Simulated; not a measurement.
A Si vacancy next to Ga started on a Si site in diamond Si, 63 atoms, charge 0

Method: DFT, PBEsol, PAW, plane waves.

Command:

```sh
dft run in.yaml --threads 4 --pin off --max-ram 42750MiB --runs-dir r --events-out ev --progress --plain --backend cuda --devices 0, --max-vram 37GiB
```

The input less its lattice and atoms (starting moments on atoms near the defect: 1 μB in all):

```yaml
crystal:
  symmetry: { detect: false }
kpoints:
  mp_grid: { grid: [1, 1, 1], shift: [0.25, 0.25, 0.25] }
hamiltonian:
  xc: pbesol
magnetization:
  spin_polarized: true
scf:
  occupations: { method: fermi_dirac, width: 0.01 }
relax:
  f_tol: 0.03
  max_steps: 80
  escape_saddle: false
  adjacent_minimum: "off"
output:
  forces: true
  eigenvalues: true
  populations: true
```

Start:

```
Si Ga
1.0
    10.86558    0.00000    0.00000
     0.00000   10.86558    0.00000
     0.00000    0.00000   10.86558
Si Ga
62 1
Direct
  0.00075 0.00363 0.99765
  0.99789 0.99774 0.50301
  0.99888 0.49974 0.99895
  0.00156 0.49999 0.50160
  0.50506 0.00091 0.99887
  0.49806 0.99867 0.50073
  0.49889 0.50159 0.99796
  0.12687 0.12362 0.12679
  0.12382 0.12233 0.62547
  0.12375 0.62211 0.12238
  0.12625 0.62594 0.62830
  0.62453 0.12581 0.12449
  0.62559 0.12297 0.62168
  0.62522 0.62276 0.12715
  0.24791 0.25073 0.00136
  0.25140 0.25637 0.50033
  0.24980 0.75091 0.00140
  0.25257 0.75043 0.50258
  0.75186 0.25322 0.00160
  0.74747 0.24873 0.49801
  0.74790 0.74944 0.99962
  0.75060 0.74900 0.50010
  0.37531 0.37750 0.12464
  0.37481 0.37400 0.62278
  0.37511 0.87109 0.12811
  0.37287 0.87438 0.62462
  0.87782 0.37819 0.12688
  0.87880 0.37507 0.62553
  0.87589 0.87565 0.12516
  0.87483 0.87607 0.62255
  0.25014 0.00146 0.25061
  0.24923 0.99609 0.74790
  0.24930 0.50095 0.25090
  0.24704 0.50098 0.75035
  0.74777 0.99819 0.25051
  0.75074 0.99720 0.75023
  0.74910 0.49972 0.24989
  0.75063 0.50103 0.74957
  0.37562 0.12571 0.37342
  0.37364 0.12724 0.87692
  0.37598 0.62397 0.37119
  0.37388 0.62564 0.87216
  0.87442 0.12284 0.37665
  0.87471 0.12536 0.87599
  0.87459 0.62791 0.37625
  0.87411 0.62282 0.87446
  0.00292 0.24700 0.24730
  0.99678 0.25047 0.75119
  0.99733 0.74659 0.25000
  0.99866 0.74822 0.75097
  0.49861 0.25074 0.24749
  0.49823 0.25167 0.74905
  0.49973 0.75107 0.24732
  0.49846 0.75056 0.74790
  0.12508 0.37600 0.37145
  0.12702 0.37534 0.87346
  0.12481 0.87431 0.37751
  0.12280 0.87210 0.87640
  0.62558 0.37446 0.37400
  0.62852 0.37021 0.87268
  0.62476 0.87914 0.37811
  0.62444 0.87802 0.87585
  0.62609 0.62609 0.62479
```

Steps:

```tsv
step	energy less the first (eV)	largest force component (eV/Å)
start	0.000	1.009
1	-0.666	0.317
2	-0.744	0.163
3	-0.760	0.043
4	-0.762	0.031
5	-0.763	0.035
6	-0.765	0.039
7	-0.768	0.030
8	-0.769	0.016
```

A structure on the way, about -0.76 eV from the start:

```
Si Ga
1.0
    10.86558    0.00000    0.00000
     0.00000   10.86558    0.00000
     0.00000    0.00000   10.86558
Si Ga
62 1
Direct
  0.99926 0.99950 0.99942
  0.00000 0.00052 0.50057
  0.99988 0.50062 0.00080
  0.00009 0.49954 0.49936
  0.50023 0.00061 0.00108
  0.49949 0.99975 0.49928
  0.49948 0.49946 0.99940
  0.12337 0.12477 0.12535
  0.12624 0.12636 0.62418
  0.12640 0.62428 0.12651
  0.12734 0.62330 0.62358
  0.62395 0.12747 0.12737
  0.62420 0.12437 0.62545
  0.62507 0.62609 0.12266
  0.24870 0.24936 0.99989
  0.25360 0.25323 0.50253
  0.24798 0.74923 0.00001
  0.25660 0.74326 0.49805
  0.74926 0.24879 0.00110
  0.74258 0.25589 0.50078
  0.75010 0.74956 0.99697
  0.75053 0.75095 0.49149
  0.37366 0.37516 0.12446
  0.38724 0.37973 0.61725
  0.37318 0.87480 0.12442
  0.37252 0.87589 0.62384
  0.87287 0.37449 0.12678
  0.87635 0.37291 0.62437
  0.87413 0.87466 0.12389
  0.87452 0.87348 0.62262
  0.24932 0.99994 0.25025
  0.24789 0.99964 0.74903
  0.25353 0.50129 0.25271
  0.25417 0.49756 0.74579
  0.74925 0.00130 0.24886
  0.74951 0.99800 0.74858
  0.74455 0.50169 0.25318
  0.75064 0.49151 0.75114
  0.37383 0.12554 0.37571
  0.37305 0.12369 0.87512
  0.38967 0.61417 0.37807
  0.37210 0.62402 0.87598
  0.87205 0.12750 0.37485
  0.87388 0.12379 0.87440
  0.87664 0.62473 0.37264
  0.87489 0.62284 0.87325
  0.99971 0.25128 0.25155
  0.99997 0.24825 0.74934
  0.00048 0.74960 0.24844
  0.99968 0.74777 0.74742
  0.49803 0.25365 0.25314
  0.49816 0.24914 0.74950
  0.49943 0.74882 0.24897
  0.49159 0.75132 0.75136
  0.12723 0.37548 0.37588
  0.12538 0.37409 0.87338
  0.12677 0.87232 0.37461
  0.12321 0.87369 0.87373
  0.61097 0.38653 0.38231
  0.62397 0.37168 0.87639
  0.62414 0.87658 0.37181
  0.62314 0.87491 0.87427
  0.63712 0.63739 0.63761
```

End:

```xyz
63
Lattice="10.8656 0.0000 0.0000 0.0000 10.8656 0.0000 0.0000 0.0000 10.8656" Properties=species:S:1:pos:R:3 pbc="T T T"
Si   10.8577   10.8579   10.8580
Si    0.0012    0.0023    5.4397
Si   10.8654    5.4382    0.0197
Si   10.8639    5.4282    5.4231
Si    5.4385    0.0011    0.0201
Si    5.4277   10.8648    5.4237
Si    5.4279    5.4287   10.8577
Si    1.3434    1.3436    1.3664
Si    1.3680    1.3698    6.7844
Si    1.3829    6.7818    1.3854
Si    1.3783    6.7720    6.7779
Si    6.7802    1.3855    1.3867
Si    6.7715    1.3789    6.7787
Si    6.8103    6.8105    1.3084
Si    2.6953    2.6950   10.8591
Si    2.7500    2.7509    5.4690
Si    2.6981    8.1418    0.0097
Si    2.8218    8.0383    5.4158
Si    8.1403    2.6988    0.0098
Si    8.0375    2.8223    5.4168
Si    8.1605    8.1605   10.8149
Si    8.1578    8.1592    5.3385
Si    4.0604    4.0614    1.3370
Si    4.1476    4.1458    6.7528
Si    4.0627    9.4930    1.3690
Si    4.0515    9.5132    6.7760
Si    9.4920    4.0615    1.3699
Si    9.5119    4.0529    6.7757
Si    9.5030    9.5043    1.3485
Si    9.4968    9.4965    6.7648
Si    2.7211   10.8627    2.7296
Si    2.6926   10.8555    8.1355
Si    2.7621    5.4207    2.7457
Si    2.7199    5.4058    8.1426
Si    8.1435    0.0145    2.7035
Si    8.1341   10.8636    8.1172
Si    8.1097    5.4509    2.7158
Si    8.1619    5.3396    8.1680
Si    4.0688    1.3765    4.0871
Si    4.0552    1.3368    9.5061
Si    4.2777    6.6102    4.1095
Si    4.0381    6.7814    9.5235
Si    9.4646    1.3958    4.0760
Si    9.4909    1.3420    9.4982
Si    9.5240    6.7865    4.0419
Si    9.5168    6.7700    9.4880
Si   10.8627    2.7205    2.7301
Si   10.8534    2.6940    8.1358
Si    0.0128    8.1448    2.7040
Si   10.8629    8.1337    8.1178
Si    5.4189    2.7641    2.7472
Si    5.4055    2.7186    8.1447
Si    5.4516    8.1117    2.7152
Si    5.3390    8.1646    8.1694
Si    1.3758    4.0699    4.0867
Si    1.3372    4.0549    9.5057
Si    1.3951    9.4662    4.0760
Si    1.3418    9.4917    9.4973
Si    6.6055    4.2804    4.1136
Si    6.7804    4.0389    9.5237
Si    6.7861    9.5261    4.0417
Si    6.7707    9.5181    9.4885
Ga    6.9347    6.9367    6.9445
```

Self-consistency was reached.

Time: 72 s of wall time on one NVIDIA H100 with 4 processor threads, on a host shared with other runs; peak host memory 1.5 GiB.

How much energy did the relaxation gain, and which atom moved most?

0.77 eV in 8 steps, from a start with small random displacements; atom 59 (Si) moved 0.29 Å, the median atom 0.05 Å (drift of the whole cell removed).
